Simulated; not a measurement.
## WC-type CmAs

Computed with an electronic-structure code (plane waves, PAW, 420 eV cutoff): PBE+U (U_eff = 4 eV on Cm 5f), scalar-relativistic, collinear spin, 8×8×8 k-mesh, Gaussian smearing of 0.05 eV. The datasets are the program's generated set soft_2.

```
Cm As
1.0
     4.11268    0.00000    0.00000
    -2.05634    3.56168    0.00000
     0.00000    0.00000    3.73475
Cm As
1 1
Direct
  0.00000 0.00000 0.00000
  0.66667 0.33333 0.50000
```

This is a trial structure; measured cells of the compound in the Crystallography Open Database are in space group Fm-3m (rock salt).

Magnetic state: ferromagnetic, site spin moments Cm 6.88; As -0.13 μB.

Cell and atoms are those of this level's equilibrium.

Path: Γ–M–K–Γ–A–L–H–A | L–M | H–K, with Γ = (0.000, 0.000, 0.000), M = (0.500, 0.000, 0.000), K = (0.333, 0.333, 0.000), A = (0.000, 0.000, 0.500), L = (0.500, 0.000, 0.500), H = (0.333, 0.333, 0.500) in reciprocal vectors of the calculation's cell.

Q: Is it a metal or an insulator, and if it has a gap, where are the band edges on this path?

A: A metal: bands cross the Fermi level.

Levels between -6 and 6 eV from the Fermi level at the path's named points:
| point | spin | below E_F (eV) | above E_F (eV) |
| --- | --- | --- | --- |
| Γ | up | -5.33 -5.25 -5.25 -5.18 -5.18 -5.17 -5.13 -1.19 -1.19 -0.58 | 1.04 1.82 4.12 4.12 4.95 4.95 |
| Γ | down | -0.97 -0.97 | 0.41 0.41 1.61 2.57 2.57 2.65 2.65 2.87 3.36 3.47 5.48 5.48 5.92 5.92 |
| M | up | -5.33 -5.30 -5.28 -5.25 -5.17 -5.12 -5.04 -4.01 -0.55 -0.36 -0.03 | 3.55 4.04 4.42 5.16 5.96 |
| M | down | -3.74 -0.57 -0.42 | 0.53 2.46 2.55 2.77 2.77 2.77 2.94 3.16 4.76 5.34 5.81 5.82 |
| K | up | -5.37 -5.34 -5.22 -5.21 -5.20 -5.14 -5.04 -3.63 -2.02 -0.49 | 2.11 2.32 2.60 3.39 |
| K | down | -3.36 -1.94 -0.60 | 2.07 2.27 2.31 2.74 2.79 2.94 3.01 3.62 3.64 3.85 4.66 |
| A | up | -5.57 -5.33 -5.33 -5.22 -5.13 -5.06 -5.06 -4.61 -0.38 -0.38 | 1.51 1.51 3.78 3.78 4.87 5.68 |
| A | down | -4.55 -0.58 -0.58 | 2.31 2.52 2.52 2.57 2.65 2.65 2.88 2.95 2.95 4.78 4.78 |
| L | up | -5.28 -5.25 -5.23 -5.19 -5.15 -5.12 -5.06 -3.09 -2.07 -1.79 | 1.04 4.28 4.49 4.65 |
| L | down | -2.85 -2.00 -1.60 | 1.72 2.56 2.56 2.73 2.74 2.80 2.92 2.93 5.23 5.89 5.93 |
| H | up | -5.30 -5.23 -5.21 -5.18 -5.11 -5.11 -5.02 -3.27 -2.70 -0.70 | 1.39 2.85 4.32 |
| H | down | -3.06 -2.46 -0.49 | 2.20 2.24 2.55 2.65 2.77 2.79 2.88 3.08 4.11 5.51 |

Formal charges Cm³⁺, As³⁻ leave Cm³⁺ with an open 5f⁷ shell. The run still finds no gap: within 0.1 eV of the Fermi level the projected states are 47 % Cm 6d, 46 % As 4p.

It took about 90 core-seconds on a shared host.

Spin–orbit coupling, which matters for such heavy elements, is left out. The run wasn't fully tested for a lower electronic state. Site moments are of spin, integrated over atomic spheres.
